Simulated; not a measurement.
**Te8MoW3 (P-6m2) at 2 levels of theory**

One geometry, relaxed with PBE; plane waves with PAW potentials, scalar-relativistic. No spin polarisation. Gaps are the least over mesh and band path; pressure is positive in compression.

```
CELL_PARAMETERS angstrom
3.55870 0.00000 0.00000
-1.77935 3.08192 0.00000
0.00000 0.00000 30.82207
ATOMIC_POSITIONS crystal
Te 0.33333 0.66667 0.19151
Te 0.33333 0.66667 0.69076
Te 0.66667 0.33333 0.94113
Te 0.66667 0.33333 0.44136
Te 0.33333 0.66667 0.30924
Te 0.33333 0.66667 0.80849
Te 0.66667 0.33333 0.05887
Te 0.66667 0.33333 0.55864
Mo 0.33333 0.66667 0.50000
W 0.33333 0.66667 0.00000
W 0.66667 0.33333 0.25037
W 0.66667 0.33333 0.74963
```

```csv
level,cutoff (eV),k mesh,gap (eV),pressure (GPa)
PBE,420,12×12×1,0.86,0.0
```

Problem. What comes out on the same cell with r2SCAN?

Solution.
```
 level  cutoff (eV)   k mesh  gap (eV)  pressure (GPa)
r2SCAN          500  12×12×1      0.93            -1.2
```

Spin-orbit coupling matters for the bands of heavy elements and is left out. The cell holds layers, chains or molecules and no dispersion correction was added, so their binding is poorly described.

The structure comes from a generated guess; another structure or a mixture of phases may lie lower.

Wall time of the runs with 12 atoms in the input, where recorded: PBE cell relaxation, 2.6 min; r2SCAN single point, 3.7 min; PBE single point, 3.7 min. They ran on 4 threads of Intel Xeon at 2.7 GHz. Each time covers all that its run computed. The hosts were shared with other jobs. The program was a development build.
